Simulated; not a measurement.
A starting guess for Cr:

```yaml
crystal:
  lattice:
    - [0.00000, 2.66645, 2.66645]
    - [2.66645, 0.00000, 2.66645]
    - [2.66645, 2.66645, 0.00000]
  atoms:
    - { symbol: Cr, position: [0.00000, 0.00000, 0.00000], spin: 4.0 }
    - { symbol: Cr, position: [0.25000, 0.25000, 0.25000], spin: 4.0 }
```

What pressure does the unnamed program at the PBE level (PAW) find here?

-10.8 GPa.

Cell and atoms are relaxed under the start's symmetry. What changes?

The volume shrinks by 12.8 % and the energy changes by -92 meV/atom; space group Fd-3m. Structure at the end of this first relaxation, on an 11×11×11 k-mesh:
```yaml
crystal:
  lattice:
    - [0.00000, 2.54717, 2.54717]
    - [2.54717, 0.00000, 2.54717]
    - [2.54717, 2.54717, 0.00000]
  atoms:
    - { symbol: Cr, position: [0.00000, 0.00000, 0.00000] }
    - { symbol: Cr, position: [0.25000, 0.25000, 0.25000] }
```

The start of the workflow was typed in or built on a structure type; neither database checked (COD, Materials Project) lists it. It is not the phase usual at ambient conditions (space group No. 229). The PBE relaxation kept the symmetry of its start; whether a distortion lowers the energy is not shown. The run began ferromagnetic and lost its moments, so these results are for non-magnetic Cr; antiferromagnetic order, which could lie lower, was not tried.

Potentials: the later of the program's two PAW sets.
